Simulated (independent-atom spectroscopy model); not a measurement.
## Neutron scattering length density of TaV₂

Material: TaV₂, density 10.236 g/cm³ (from a cell in the Crystallography Open Database). Computed from tabulated neutron scattering lengths and cross sections; absorption goes as the wavelength, and magnetic scattering is left out.

Wavelength 1 Å.

| Quantity | Value |
| --- | --- |
| Scattering length density | 1.31 × 10⁻⁶ Å⁻² |
| Critical q | 0.00812 Å⁻¹ |
| Absorption coefficient | 0.373 cm⁻¹ |
| Incoherent coefficient | 0.222 cm⁻¹ |
| N × coherent cross section (no crystal structure) | 0.132 cm⁻¹ |
| 1/e length, absorption and incoherent | 16.8 mm |
| X-ray scattering length density at Cu Kα (rₑNΣf₁, Henke) | 69.8 × 10⁻⁶ Å⁻² |
